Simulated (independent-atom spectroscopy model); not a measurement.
## Electron backscattering and penetration of TaCrB₄

Material: TaCrB₄, density 9.058 g/cm³ (from a DFT-relaxed cell). Monte Carlo simulation with 6000 electron tracks, free-atom Dirac elastic cross sections and the Joy-Luo stopping power; no straggling, secondaries or channelling.

Beam tilt 0° from the normal.

```
beam (keV)  backscatter coefficient  mean exit energy / beam energy  depth holding 99 % of tracks (nm)  median deposition depth (nm)  radius holding 90 % of exits (nm)
         5                     0.34                            0.72                                130                            38                                 59
        10                     0.36                            0.71                                340                           100                                180
        20                     0.38                            0.73                               1100                           320                                550
```

Run: 0.87 s of CPU time on 1 thread of Intel(R) Xeon(R) Processor @ 2.60GHz (shared host), peak memory 0.87 GiB.
